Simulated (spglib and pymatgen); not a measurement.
SnSb: cubic, a = 6.1386 Å, b = 6.1386 Å, c = 6.1386 Å, α = 90.00°, β = 90.00°, γ = 90.00°.

Compute d for (223) and (322) and their interplanar angle.

d(223) = 1.489 Å, d(322) = 1.489 Å, angle between normals 19.7°; both lie in the zone [-2 5 -2].

Give the spacings of the planes (3 2 -1) and (3 3 -1) and the angle between them.

d(3 2 -1) = 1.641 Å, d(3 3 -1) = 1.408 Å, angle between normals 11.2°; both lie in the zone [103].

Compute d for (-2 3 3) and (201) and their interplanar angle.

d(-2 3 3) = 1.309 Å, d(201) = 2.745 Å, angle between normals 95.5°; both lie in the zone [3 8 -6].

The structure is the DFT-relaxed one (GGA, GGA+U or r2SCAN) of Materials Project entry mp-10635. Analysis: spglib and pymatgen, 0.01 Å.
